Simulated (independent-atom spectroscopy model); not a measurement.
Neutron scattering length density of MgPd₂

Material: MgPd₂, density 8.572 g/cm³ (from a DFT-relaxed cell). Computed from tabulated neutron scattering lengths and cross sections; absorption goes as the wavelength, and magnetic scattering is left out.

Wavelength 2.36 Å.

| Quantity | Value |
| --- | --- |
| Scattering length density | 3.74 × 10⁻⁶ Å⁻² |
| Critical q | 0.0137 Å⁻¹ |
| Absorption coefficient | 0.396 cm⁻¹ |
| Incoherent coefficient | 0.00579 cm⁻¹ |
| N × coherent cross section (no crystal structure) | 0.270 cm⁻¹ |
| 1/e length, absorption and incoherent | 24.9 mm |
| X-ray scattering length density at Cu Kα (rₑNΣf₁, Henke) | 64.1 × 10⁻⁶ Å⁻² |
